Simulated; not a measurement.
TiPbO3:
```
TiPbO3
1.0
    3.91959     0.00000     0.00000
    0.00000     3.91959     0.00000
    0.00000     0.00000     3.91959
Ti Pb O
1 1 3
Direct
  0.50000   0.50000   0.50000
  0.00000   0.00000   0.00000
  0.50000   0.00000   0.50000
  0.00000   0.50000   0.50000
  0.50000   0.50000   0.00000
```

Relaxed with PBEsol. Plane-wave PAW PBEsol gives a gap of 1.58 eV.

Q: What gap does HSE06 give on the same cell (PAW)?

A: 2.71 eV, 1.13 eV more. The hybrid was solved on a coarser mesh and at special points; the gap given is the minimum over both.

```json
[
 {"k": "Γ", "v1 PBEsol": "-1.06", "c1 PBEsol": "1.58", "v1 HSE06": "-1.46", "c1 HSE06": "2.71"},
 {"k": "R", "v1 PBEsol": "-0.46", "c1 PBEsol": "3.67", "v1 HSE06": "___", "c1 HSE06": "___"},
 {"k": "M", "v1 PBEsol": "-0.41", "c1 PBEsol": "3.36", "v1 HSE06": "___", "c1 HSE06": "___"},
 {"k": "X", "v1 PBEsol": "0.00", "c1 PBEsol": "1.58", "v1 HSE06": "0.00", "c1 HSE06": "2.72"}
]
```

Q: Top valence (v1) and lowest conduction level (c1) in eV from each method's valence maximum (which need not be a listed point): supply the withheld HSE06 values.

A: 
- R, v1 HSE06: -0.78
- R, c1 HSE06: 5.04
- M, v1 HSE06: -0.73
- M, c1 HSE06: 4.63

Cost on shared cores: the PBEsol run (SCF on a 7×7×7 mesh, then bands and DOS) about 20 core-seconds (a rough figure), the HSE06 run (SCF on 4×4×4, then a few points) roughly 70 core-seconds; the tasks are unlike.

Space group Pm-3m (cubic perovskite). This is a known high-temperature phase of the composition, computed here at zero pressure and temperature. The cell was relaxed with PBEsol under the symmetry of its start. At this level the phase is dynamically unstable (imaginary phonons). No spin polarisation was allowed. Spin–orbit coupling is left out wherever it is not named.

Potentials: the earlier of the program's two PAW sets. The files were generated under PBE; for other functionals the program regenerates the frozen cores, and for LDA and PBEsol the local potential too.
